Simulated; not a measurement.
Relaxed-ion elastic tensor of As in space group I4_132 (No. 214; As on 8a) in GPa (Voigt order), PBEsol (plane waves, PAW); density 3.02 g/cm³, 41.21 Å³ per atom.

```tsv
	1	2	3	4	5	6
1	29.5	32.9	32.9	0.0	0.0	0.0
2	32.9	29.5	32.9	0.0	0.0	0.0
3	32.9	32.9	29.5	0.0	0.0	0.0
4	0.0	0.0	0.0	0.3	0.0	0.0
5	0.0	0.0	0.0	0.0	0.3	0.0
6	0.0	0.0	0.0	0.0	0.0	0.3
```

**Question.** Is the crystal mechanically stable?

**Answer.** No: the smallest eigenvalue of C is -3.5 GPa.

The start of the workflow was typed in or built on a structure type; neither database checked (COD, Materials Project) lists it. It is not the phase usual at ambient conditions (space group No. 166). The PBEsol relaxation kept the symmetry of its start. At this level the phase is dynamically unstable (imaginary phonons). The volume moved by 54 % from the start of the relaxation. As this level gives no gap, shear constants depend on the k-mesh and smearing (Fermi–Dirac, 0.1 eV here).

Potentials: the earlier of the program's two PAW sets. The files were generated under PBE; for other functionals the program regenerates the frozen cores, and for LDA and PBEsol the local potential too.
